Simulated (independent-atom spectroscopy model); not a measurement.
# Data sheet for Y₅Sn₃ from an independent-atom model

Density 5.927 g/cm³ (from a cell in the Crystallography Open Database); formula mass 801 g/mol; mass fractions Y 55.5 %, Sn 44.5 %.

**X-ray optical constants.** Calculated from Henke scattering factors for independent atoms, n = 1 − δ + iβ; rough below about 100 eV and near edges. The attenuation length counts photoabsorption alone, and no critical angle is given where β exceeds 0.3 δ.

| hν (eV) | δ | β | attenuation length (μm) | critical angle (°) |
| --- | --- | --- | --- | --- |
| 71.4 | 4.502e-02 | 4.883e-02 | 0.0283 | – |
| 91.84 | 3.887e-02 | 2.909e-02 | 0.0369 | – |
| 183.3 | 5.758e-03 | 4.012e-03 | 0.134 | – |
| 581 | 1.662e-03 | 1.462e-03 | 0.116 | – |
| 4840 | 4.351e-05 | 8.041e-06 | 2.54 | 0.535 |
| 5414.7 | 3.550e-05 | 5.413e-06 | 3.37 | 0.483 |
| 6403.8 | 2.570e-05 | 2.962e-06 | 5.20 | 0.411 |
| 12100 | 7.136e-06 | 2.767e-07 | 29.5 | 0.216 |
| 12398.4 | 6.788e-06 | 2.524e-07 | 31.5 | 0.211 |
| 22162.9 | 2.129e-06 | 9.480e-08 | 47.0 | 0.118 |

The total electron density is 1.54 per Å³.

**Electron-excited X-ray lines.** Simulated for a thin foil from relativistic binary-encounter-Bethe cross sections with tabulated yields, Coster-Kronig feeding and branching; no absorption or detector response. Only a fixed set of main lines is modelled (Kα, Kβ; from Sc Lℓ, Lη, Lα, Lβ1-4,6,15, Lγ1-3; from Gd Mα and Mβ, which are rough), and Siegbahn partners within 80 eV are merged at their weighted mean. Lines under 0.5 % are left out.

Conditions: 100 keV beam, spectrum up to 10 keV.

```csv
energy (keV),assignment,relative intensity
1.686,Y Lℓ,3.9
1.762,Y Lη,1.5
1.922,"Y Lα1,2",100.0
1.996,Y Lβ1,42.6
2.035,Y Lβ6,0.61
2.068,"Y Lβ3,4",6.3
2.078,"Y Lβ2,15",0.51
2.347,"Y Lγ2,3",0.87
3.045,Sn Lℓ,2.0
3.272,Sn Lη,0.66
3.443,"Sn Lα1,2",54.6
3.663,Sn Lβ1,23.0
3.734,"Sn Lβ3,4",9.6
3.905,"Sn Lβ2,15",6.5
4.132,Sn Lγ1,2.8
4.376,"Sn Lγ2,3",1.9
```

**Photoelectron survey.** Simulated without chemical shifts from Dirac-Slater cross sections, dipole angular factors and TPP-2M paths; analyser transmission is flat. The TPP-2M gap parameter is set to 0, which shortens the paths if the solid is an insulator. At this photon energy non-dipole terms are ignored and TPP-2M is extrapolated. Listed are full shells bound by more than 14 eV, with kinetic energy above 150 eV and area above 1 % of the strongest (a doublet is listed only if both partners pass the cuts on binding and kinetic energy, and then whole if its stronger partner passes 1 %); Auger lines and the 2s levels of N, O and F are left out, and shallow levels are bands in real solids.

Conditions: photon energy 9251.7 eV, 90° between source and analyser.

```csv
binding energy (eV),assignment,relative intensity
23.1,Y 4p3/2,1.5
24.4,Y 4p1/2,0.85
43.8,Y 4s,2.7
83.6,Sn 4p,6.9
137.1,Sn 4s,4.6
155.8,Y 3d5/2,1.1
157.7,Y 3d3/2,0.79
298.8,Y 3p3/2,11.6
310.6,Y 3p1/2,6.5
392.0,Y 3s,17.0
484.9,Sn 3d5/2,4.7
493.2,Sn 3d3/2,3.4
714.6,Sn 3p3/2,23.2
756.5,Sn 3p1/2,13.3
884.7,Sn 3s,21.0
2080.0,Y 2p3/2,65.9
2156.0,Y 2p1/2,36.8
2373.0,Y 2s,80.2
3929.0,Sn 2p3/2,100.0
4156.0,Sn 2p1/2,55.9
4465.0,Sn 2s,65.5
```

**Photon attenuation.** Calculated by the mixture rule from the Elam, Ravel and Sieber tables (narrow beam).

```
hν (keV)  μ/ρ (cm²/g)  half-value layer (mm)  photo (%)  coherent (%)  incoherent (%)
       5        622.4                0.00188       99.3           0.7             0.0
   8.048        178.2                0.00656       98.4           1.6             0.0
      30        31.28                 0.0374       97.8           1.9             0.3
   59.54        4.962                  0.236       93.6           4.1             2.4
     100        1.248                  0.937       84.2           6.6             9.3
     104        1.129                   1.04       83.0           6.8            10.2
     125       0.7162                   1.63       76.7           7.7            15.6
     300       0.1445                   8.10       30.5           7.5            62.0
     356       0.1197                   9.77       23.0           6.5            70.5
     439      0.09905                   11.8       15.9           5.2            78.9
```
